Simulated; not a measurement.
SnO₂, in the lowest of the structures calculated here: P4₂/mnm (No. 136), tP6, rutile type; a = 4.758 Å, b = 4.758 Å, c = 3.200 Å, α = 90.00°, β = 90.00°, γ = 90.00°; Sn 2a (0.000, 0.000, 0.000); O 4f (0.306, 0.306, 0.000). The numbers are results of r2SCAN (plane waves to 500 eV, PAW, scalar-relativistic), not measurements. Element references, the lowest calculated here: Sn (Fd-3m), O (C2/m, ferromagnetic, forced by one molecule a cell; α-O2 is antiferromagnetic); gases are represented by their molecular solids.

Total energies (eV/atom, σ → 0; comparable only within this code, potentials and settings):

| phase | E (eV/atom) |
|---|---|
| SnO2 (P4₂/mnm) | -2392.095 |
| Sn (Fd-3m) | -6038.705 |
| O (C2/m) | -566.013 |
| SnO (P4/nmm) | -3303.705 |

### Question
What is the formation energy of this P4₂/mnm form of SnO2 from the elements?

### Answer
E_f = -2392.095 − [1 × (-6038.705) + 2 × (-566.013)] / 3 = -1.85 eV/atom (-5.6 eV per formula unit).

### Question
Is it stable against the other phases calculated?

### Answer
Yes: the most favourable decomposition, SnO2 → SnO + O (O C2/m, SnO P4/nmm), costs 0.95 eV/atom.

This is the hull of the energies calculated here, no anion corrections; phases that were not calculated are missing from it. Values are rounded to 0.01 eV/atom. Spin-orbit coupling is missing from these energies, which matters for elements this heavy. The compounds carry no spin polarisation.
